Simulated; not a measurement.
Cs$_{2}$MnF$_{6}$:
```yaml
crystal:
  lattice:
    - [0.00000, 4.47162, 4.47162]
    - [4.47162, 0.00000, 4.47162]
    - [4.47162, 4.47162, 0.00000]
  atoms:
    - { symbol: Cs, position: [0.25000, 0.25000, 0.25000] }
    - { symbol: Cs, position: [0.75000, 0.75000, 0.75000] }
    - { symbol: Mn, position: [0.00000, 0.00000, 0.00000] }
    - { symbol: F, position: [0.79729, 0.20271, 0.79729] }
    - { symbol: F, position: [0.20271, 0.79729, 0.20271] }
    - { symbol: F, position: [0.79729, 0.20271, 0.20271] }
    - { symbol: F, position: [0.20271, 0.79729, 0.79729] }
    - { symbol: F, position: [0.79729, 0.79729, 0.20271] }
    - { symbol: F, position: [0.20271, 0.20271, 0.79729] }
```

Relaxed with r²SCAN. Independent-particle spectrum: no excitons, no local fields, no scissors shift; 0.1 eV broadening; ε₁ of the summed bands alone.

Task: Tabulate the dielectric function from plane-wave PAW r²SCAN.

Result: 

| E (eV) | ε₁ xx | ε₂ xx |
|---|---|---|
| 0.0 | 2.37 | 0.00 |
| 0.4 | 2.37 | 0.00 |
| 0.8 | 2.38 | 0.00 |
| 1.2 | 2.40 | 0.00 |
| 1.6 | 2.42 | 0.00 |
| 2.0 | 2.45 | 0.00 |
| 2.4 | 2.50 | 0.00 |
| 2.8 | 2.56 | 0.00 |
| 3.2 | 2.64 | 0.00 |
| 3.6 | 2.75 | 0.00 |
| 4.0 | 2.93 | 0.00 |
| 4.4 | 3.24 | 0.00 |
| 4.8 | 4.04 | 0.10 |
| 5.2 | 4.92 | 4.90 |
| 5.6 | -0.53 | 0.81 |
| 6.0 | 2.39 | 0.01 |
| 6.4 | 5.70 | 0.88 |
| 6.8 | -1.62 | 2.58 |
| 7.2 | 1.18 | 0.00 |
| 7.6 | 2.35 | 0.01 |
| 8.0 | 1.05 | 3.77 |
| 8.4 | 0.95 | 0.07 |
| 8.8 | 1.67 | 0.09 |
| 9.2 | 2.07 | 0.29 |
| 9.6 | 2.25 | 0.42 |
| 10.0 | 2.35 | 0.58 |
| 10.4 | 2.66 | 0.51 |
| 10.8 | 2.81 | 1.17 |
| 11.2 | 2.15 | 1.55 |
| 11.6 | 2.17 | 1.18 |
| 12.0 | 1.93 | 1.16 |

With all bands, ε∞ without local fields is 2.56.

Space group Fm-3m. The first step of the workflow began from a Materials Project structure, measured or hypothetical; the Crystallography Open Database copy checked does not list it. Whether it is the stable phase at ambient conditions was not checked. The cell was relaxed with r²SCAN under the symmetry of its start; its stability against distortions is not shown here. The run started spin-polarised. The final state is ferromagnetic, chosen from 3 collinear starts compared on coarse meshes (ties went to the first, and starts can fall back to one state), not a proven ground state. Other orbital occupations within this spin state were not tried. No Hubbard U is applied. Scalar-relativistic: spin–orbit coupling is off unless named, which matters more the heavier the elements.

Potentials: the later of the program's two PAW sets.
